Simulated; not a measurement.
AlMo4S8 in space group F-43m (No. 216; Al on 4a, S on 16e, S on 16e, Mo on 16e) at seven volumes, PBEsol (plane waves, PAW), shape and atoms relaxed at each. One row is withheld.

```json
[
 {"V (Å³/atom)": "15.778", "P (GPa)": "12.48"},
 {"V (Å³/atom)": "16.299", "P (GPa)": "7.56"},
 {"V (Å³/atom)": "16.819", "P (GPa)": "?"},
 {"V (Å³/atom)": "17.339", "P (GPa)": "0.01"},
 {"V (Å³/atom)": "17.859", "P (GPa)": "-2.85"},
 {"V (Å³/atom)": "18.379", "P (GPa)": "-5.22"},
 {"V (Å³/atom)": "18.899", "P (GPa)": "-7.17"}
]
```

Problem. Fit the shown pressures and predict the withheld one.

Solution. P = (3/2)B₀(x^(7/2) − x^(5/2))[1 + (3/4)(B′ − 4)(x − 1)] with x = (V₀/V)^(2/3). Least squares on the six rows gives V₀ = 17.341 Å³/atom, B₀ = 104 GPa, B′ = 5.10. At V = 16.819, x = 1.0206 and P = 3.44 GPa. The run itself gave 3.44 GPa.

The workflow started from an entry of the Crystallography Open Database (COD), which files this formula under 2 space groups. Its standing as an ambient phase is unchecked. The PBEsol relaxation kept the symmetry of its start; whether a distortion lowers the energy is not shown. The run is not spin-polarised.

Potentials: the later of the program's two PAW sets.
